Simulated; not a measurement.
A run. Input:

Input:
```yaml
crystal:
  lattice:
    - [3.2980441714, 0.0, 0.0]
    - [-1.6490220857, 2.8561900352, 0.0]
    - [0.0, 0.0, 36.0]
  periodic: [true, true, false]
  atoms:
    - { symbol: F, position: [0.3333333333, 0.6666666667, 0.4308722098] }
    - { symbol: Zr, position: [0.6666666667, 0.3333333333, 0.4677402023] }
    - { symbol: N, position: [0.0, 0.0, 0.5] }
    - { symbol: Zr, position: [0.3333333333, 0.6666666667, 0.5322597977] }
    - { symbol: F, position: [0.6666666667, 0.3333333333, 0.5691277902] }
kpoints:
  mp_grid: { grid: [24, 24, 1] }
basis: { xc_grid: 2 }
hamiltonian:
  xc: pbe
  pseudopotentials: { kind: paw }
scf:
  occupations: { method: gaussian, width: 0.05 }
relax:
  f_tol: 0.002
  max_steps: 80
  cell: { stress_2d_tol: 0.01 }
output:
  eigenvalues: true
```

Output (shortened):

```
Pseudopotential: F, paw, valence charge 7
Pseudopotential: Zr, paw, valence charge 12
Pseudopotential: N, paw, valence charge 5
Functional definition: PBE
Crystal: 5 atoms, lattice volume = 339.114 Å³
Basis set: ecut = 420 eV, 6745 PW (Γ), exchange–correlation on 48×48×486 points (8 copies of the dense FFT grid, shifted against one another)
Bands: 27, of which v1, the nominal top of the filled ones, is band 22 counted from 1 (21 counted from 0)
Symmetry: 12 space group operations
Space group: P-3m1 (ITA 164), of the structure as read, at distance tolerance 7.0e-5 Å
k-points: 61 of 576
SCF 1 converged in 9 iterations: F = -10375.192543 eV  dr2 = 2.46e-11
relax step   1: F+E_penalty+E_count = -10375.19254309 eV  Δ(F+E_penalty+E_count) = +0.000e0 eV  max|allowed force component| = 6.112e-3 eV/Å  Δτ_max = 0.0000 Å  P = -0.068 N/m  Ω = 339.114 Å³  fix = [c, alpha, beta]  reactions: c  0.000 N/m  (9 SCF iters, dr2 …
Crystal: 5 atoms, lattice volume = 338.858 Å³
SCF 2 converged in 5 iterations: F = -10375.192707 eV  dr2 = 2.02e-9
relax step   2: F+E_penalty+E_count = -10375.19270729 eV  Δ(F+E_penalty+E_count) = -1.642e-4 eV  max|allowed force component| = 8.336e-3 eV/Å  Δτ_max = 0.0010 Å  P = -0.002 N/m  Ω = 338.858 Å³  energy of the carried Pulay correction = +1.551e-4 eV  fix = [c, …
Crystal: 5 atoms, lattice volume = 338.866 Å³
SCF 3 converged in 5 iterations: F = -10375.192704 eV  dr2 = 4.63e-10
relax step   3: F+E_penalty+E_count = -10375.19270395 eV  Δ(F+E_penalty+E_count) = +3.343e-6 eV  max|allowed force component| = 6.322e-3 eV/Å  Δτ_max = 0.0007 Å  P = +0.027 N/m  Ω = 338.866 Å³  energy of the carried Pulay correction = +1.501e-4 eV  fix = [c, …
Crystal: 5 atoms, lattice volume = 338.919 Å³
SCF 4 converged in 5 iterations: F = -10375.192670 eV  dr2 = 4.50e-10
relax step   4: F+E_penalty+E_count = -10375.19267001 eV  Δ(F+E_penalty+E_count) = +3.394e-5 eV  max|allowed force component| = 6.919e-3 eV/Å  Δτ_max = 0.0005 Å  P = +0.011 N/m  Ω = 338.919 Å³  energy of the carried Pulay correction = +1.182e-4 eV  fix = [c, …
Crystal: 5 atoms, lattice volume = 338.910 Å³
SCF 5 converged in 8 iterations: F = -10375.192680 eV  dr2 = 3.21e-13
relax step   5: F+E_penalty+E_count = -10375.19267979 eV  Δ(F+E_penalty+E_count) = +2.416e-5 eV  max|allowed force component| = 9.285e-5 eV/Å  Δτ_max = 0.0002 Å  P =  0.000 N/m  Ω = 338.910 Å³  energy of the carried Pulay correction = +1.235e-4 eV  fix = [c, …
Crystal: 5 atoms, lattice volume = 338.910 Å³
SCF 6 converged in 6 iterations: F = -10375.192556 eV  dr2 = 1.04e-13
relax step   6: F+E_penalty+E_count = -10375.19255559 eV  Δ(F+E_penalty+E_count) = +1.242e-4 eV  max|allowed force component| = 7.561e-5 eV/Å  Δτ_max = 0.0000 Å  P = -0.004 N/m  Ω = 338.910 Å³  fix = [c, alpha, beta]  reactions: c  0.000 N/m  stress off …
SCF converged after 6 iterations
Free energy (F): -10375.192556 eV
Harris-Foulkes:  -10375.192556 eV  (|F-HF|=3.27e-11)
Internal energy: -10375.190398 eV  (E = F + TS)
E sigma→0 (E₀):  -10375.191477 eV
Entropy (-TS):   -0.002157 eV (-0.431 meV/atom)
Fermi energy:    -3.592011 eV
--- Per-component energies (eV) ---
  E_band       = -952.833070
  E_kinetic    = 1216.907023
  E_local      = -127071.284674  (includes V_loc(G=0)·N_el)
  E_nonlocal   = 350.441573
  E_hartree    = 62764.572454
  E_xc         = -546.447040
  E_vxc        = -667.508949  (∫ρ·V_xc dr)
  E_paw        = -6435.476472  (= ΣΔE_a)
  E_vpaw       = -310.537192  (= ΣTr[D̂ρ^β])
  E_aug_tail   = 0.004220  (compensation charges beyond the density's cutoff)
  E_ewald      = 59346.092517
  E_smearing   = -0.002157  (= −TS)
  E_closure    = 0.000000  (closes the sum)
  Σ components = -10375.192556   (vs F -10375.192556, Δ=0.00e0)
--- Forces (eV/Å), atoms counted from 1 ---
  atom   1  F      0.00000000     0.00000000     0.00007561
  atom   2  Zr     0.00000000     0.00000000     0.00007000
  atom   3  N      0.00000000     0.00000000     0.00000000
  atom   4  Zr     0.00000000     0.00000000    -0.00007000
  atom   5  F      0.00000000     0.00000000    -0.00007561
  max |Σ_I F_I| component: 1.85e-17 eV/Å
--- 2D stress c σ (N/m, compression-positive) ---
       -0.003502       0.000000       0.000000
        0.000000      -0.003502       0.000000
        0.000000       0.000000       0.000000
  P = ½ c Tr σ = -0.0035 N/m
--- Band table (eV; the first three rows and the last of 61) ---
  k-point 0: bands = ["-53.5620", "-53.3985", "-32.4205", "-31.6442", "-31.3357", "-31.3357", "-31.2073", "-31.2073", "-29.1588", "-28.9753", "-19.3705", "-11.9585", "-11.1969", "-11.1969", "-11.0731", "-10.8879", "-10.8879", "-9.3039", "-8.9397", "-8.9397", …
  k-point 1: bands = ["-53.5600", "-53.3978", "-32.4125", "-31.6582", "-31.3410", "-31.3352", "-31.2292", "-31.2076", "-29.1494", "-28.9756", "-19.3666", "-11.9327", "-11.2589", "-11.1899", "-11.0077", "-10.9120", "-10.8885", "-9.2917", "-8.9726", "-8.9460", …
  k-point 2: bands = ["-53.5542", "-53.3956", "-32.3890", "-31.6992", "-31.3560", "-31.3394", "-31.2855", "-31.2090", "-29.1240", "-28.9768", "-19.3552", "-11.8587", "-11.3393", "-11.1705", "-10.9840", "-10.9161", "-10.8905", "-9.2619", "-9.0587", "-8.9625", …
  k-point 60: bands = ["-53.3898", "-53.3898", "-32.1726", "-32.1726", "-32.0794", "-31.5811", "-31.4586", "-31.4586", "-28.9673", "-28.9673", "-19.1574", "-11.5021", "-11.4616", "-11.2108", "-11.2108", "-10.9061", "-10.9061", "-9.3845", "-9.3845", "-8.9552", …
--- Relaxed structure (5 steps of the walk, 4 accepted, 1 SCFs on fresh bases) ---
  F+E_penalty+E_count = -10375.19255559 eV   max|allowed force component| = 7.561e-5 eV/Å   (the final SCF, on the basis selected at the relaxed cell)
  cell:  # Å, volume = 338.9102 Å³
    - [3.2970517997579116, 0.0, 0.0]
    - [-1.6485258998789558, 2.8553306161835557, 0.0]
    - [0.0, 0.0, 36.0]
  atoms:
    - { symbol: F, position: [0.3333333333333333, 0.6666666666666666, 0.43086099068404227] }
    - { symbol: Zr, position: [0.6666666666666666, 0.3333333333333333, 0.46772753750770246] }
    - { symbol: N, position: [0.0, 0.0, 0.5] }
    - { symbol: Zr, position: [0.3333333333333333, 0.6666666666666666, 0.5322724624922975] }
    - { symbol: F, position: [0.6666666666666666, 0.3333333333333333, 0.5691390093159578] }
```

Cost: around 4 core-minutes (rough) on shared cores.

The layer was typed in or built on a layer type; whether it exists free-standing was not checked. The cell was relaxed with PBE under the symmetry of its start; whether a distortion lowers the energy is not shown. The run is not spin-polarised. Scalar-relativistic: spin–orbit coupling is off unless named, which matters more the heavier the elements.

Potentials: the later of the program's two PAW sets.

The program is a plane-wave DFT code.
